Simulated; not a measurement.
Zr2F2N:
```xyz
5
Lattice="3.2971 0.0000 0.0000 -1.6485 2.8553 0.0000 0.0000 0.0000 36.0000" Properties=species:S:1:pos:R:3 pbc="T T F"
F      0.0000     1.9036    15.5110
Zr     1.6485     0.9518    16.8382
N      0.0000     0.0000    18.0000
Zr     0.0000     1.9036    19.1618
F      1.6485     0.9518    20.4890
```
Free-standing layer in the xy plane with vacuum along z and no interaction between images.

Relaxed with PBE. Special points in fractions of this cell's reciprocal vectors: Γ (0.000, 0.000, 0.000); M (0.500, 0.000, 0.000); K (0.333, 0.333, 0.000).

### Question
List the band energies nearest the Fermi level at these points for DFT-PBE with PAW potentials.

### Answer
In eV from the Fermi level; about four levels below and three above (degenerate sets whole), none deeper than 8.9 eV; points with the same levels are listed once.

| k | below | above |
|---|---|---|
| Γ | -5.35 -5.35 -0.57 -0.57 | 0.30 1.17 1.22 |
| M | -5.80 -5.28 -5.26 -2.72 | 1.68 1.95 2.23 |
| K | -5.36 -0.17 -0.04 -0.04 | 2.22 2.77 2.77 |

Space group P-3m1 (M2XT2 MXene (fcc sites)-type). The layer was typed in or built on a layer type; whether it exists free-standing was not checked. The cell was relaxed with PBE under the symmetry of its start; its stability against distortions is not shown here. The workflow began spin-polarised and lost its moments. Spin–orbit coupling is left out wherever it is not named.

Potentials: the later of the program's two PAW sets.
